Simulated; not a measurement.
Ti3AlC2:
```xyz
12
Lattice="3.0506 0.0000 0.0000 -1.5253 2.6419 0.0000 0.0000 0.0000 18.4959" Properties=species:S:1:pos:R:3 pbc="T T T"
Ti     1.5253     0.8806     6.9010
Ti     0.0000     1.7613    11.5948
Ti     0.0000     1.7613    16.1490
Ti     1.5253     0.8806     2.3469
Ti     0.0000     0.0000     9.2479
Ti     0.0000     0.0000     0.0000
Al     0.0000     0.0000    13.8719
Al     0.0000     0.0000     4.6240
C      0.0000     1.7613     7.9681
C      1.5253     0.8806    10.5277
C      1.5253     0.8806    17.2161
C      0.0000     1.7613     1.2798
```

This is the PBEsol-relaxed structure. Cartesian axes are those of the cell as given.

Task: All from DFT-PBEsol with PAW potentials, unless another level is named. Estimate the Hill bulk and shear moduli.

Result: 168 and 135 GPa.

Task: Give the elastic constants (relaxed ions, GPa).

Result: C11 = 372, C12 = 81.4, C13 = 74.8, C33 = 310, C44 = 129.

Space group P6_3/mmc. The workflow started from a Materials Project entry (that database holds measured and hypothetical structures alike); the Crystallography Open Database files this formula in space group No. 194, but the cells were not matched. Its standing as an ambient phase is unchecked. The cell was relaxed with PBEsol under the symmetry of its start; its stability against distortions is not shown here. No spin polarisation was allowed. As this level gives no gap, shear constants depend on the k-mesh and smearing (Fermi–Dirac, 0.1 eV here).

Potentials: the earlier of the program's two PAW sets. The files were generated under PBE; for other functionals the program regenerates the frozen cores, and for LDA and PBEsol the local potential too.
